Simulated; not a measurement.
Values for one crystal, relaxed and computed with r²SCAN+D4 in a plane-wave PAW code; other levels are named.

| Item | Value |
|---|---|
| Volume per atom | 25.67 Å³ |
| Band gap | 2.18 eV (smallest direct gap 2.20 eV) |
| Electron effective mass | 0.91, 1.3, 3.3 mₑ (principal values) |
| Formation energy from the elements (no fitted shifts) | -1.29 eV/atom |
| Hole effective mass | 1.9, 2.7, 4.1 mₑ (principal values) |

### Question
Which compound is it?
(A) MnBr2, R-3m (Mn on 3a, Br on 6c)
(B) VBr2, nearly CdI2 type
(C) NiBr2, R-3m (Ni on 3a, Br on 6c)
(D) HgIBr, Cmc2_1 (Hg on 4a, I on 4a, Br on 4a)

### Answer
B, VBr2, nearly CdI2 type

Space group C2/m (nearly CdI2 type). The workflow started from a Materials Project entry (that database holds measured and hypothetical structures alike); the Crystallography Open Database copy checked does not list it. Whether it is the stable phase at ambient conditions was not checked. The cell lies within 0.15 Å of space group P-3m1 (CdI2 type), so the lower symmetry may be a remainder of the relaxation or due to the spin order. The r²SCAN+D4 relaxation kept the symmetry of its start, as lowered by the spin order; its stability against distortions is not shown here. Magnetic state: antiferromagnetic, chosen from 4 collinear starts compared on coarse meshes (ties went to the first, and starts can fall back to one state), not a proven ground state. Other orbital occupations within this spin state were not tried. No Hubbard U is applied. The references are the lowest solids computed at this level, not always the standard phases. Spin–orbit coupling is left out wherever it is not named.

Potentials: the later of the program's two PAW sets.
